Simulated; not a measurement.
A starting guess for Pd:

```xyz
1
Lattice="0.0000 1.9450 1.9450 1.9450 0.0000 1.9450 1.9450 1.9450 0.0000" Properties=species:S:1:pos:R:3 pbc="T T T"
Pd     0.0000     0.0000     0.0000
```

**Question.** What pressure does plane-wave PAW PBEsol find here?

**Answer.** -2.1 GPa.

**Question.** Cell and atoms are relaxed under the start's symmetry. What changes?

**Answer.** The volume shrinks by 1.0 % and the energy changes by -1 meV/atom; space group Fm-3m. Structure at the end of this first relaxation, on a 14×14×14 k-mesh:
```xyz
1
Lattice="0.0000 1.9382 1.9382 1.9382 0.0000 1.9382 1.9382 1.9382 0.0000" Properties=species:S:1:pos:R:3 pbc="T T T"
Pd     0.0000     0.0000     0.0000
```

The cell was relaxed with PBEsol under the symmetry of its start. The run is not spin-polarised.

Potentials: the earlier of the program's two PAW sets. The files were generated under PBE; for other functionals the program regenerates the frozen cores, and for LDA and PBEsol the local potential too.
